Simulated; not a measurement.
Al₂O₃ (corundum, space group No. 167) at seven volumes, the unnamed program at the PBEsol level (PAW), shape and atoms relaxed at each. One row is withheld.

```tsv
V (Å³/atom)	P (GPa)	gap on the k-mesh (eV)
7.789	27.52	7.20
8.045	16.93	6.79
8.302	7.83	6.40
8.559	0.00	6.04
8.816	-6.74	5.69
9.072	?	?
9.329	-17.54	5.01
```

**Question.** Fit the shown pressures and predict the withheld one.

**Answer.** Third-order Birch–Murnaghan: P = (3/2)B₀(x^(7/2) − x^(5/2))[1 + (3/4)(B′ − 4)(x − 1)] with x = (V₀/V)^(2/3). Least squares on the six rows gives V₀ = 8.559 Å³/atom, B₀ = 241.8 GPa, B′ = 4.00. At V = 9.072, x = 0.9619 and P = -12.53 GPa. The run itself gave -12.55 GPa.

**Question.** Do the same for the gap.

**Answer.** A parabola in y = ln(V/V₀) gives E_g = 6.04 + (-12.1)y + (2)y² eV; at y = 0.0582 that is 5.34 eV. The run gave 5.35 eV.

Space group R-3c (corundum). The cell was relaxed with PBEsol under the symmetry of its start.

Potentials: the earlier of the program's two PAW sets. The files were generated under PBE; for other functionals the program regenerates the frozen cores, and for LDA and PBEsol the local potential too.
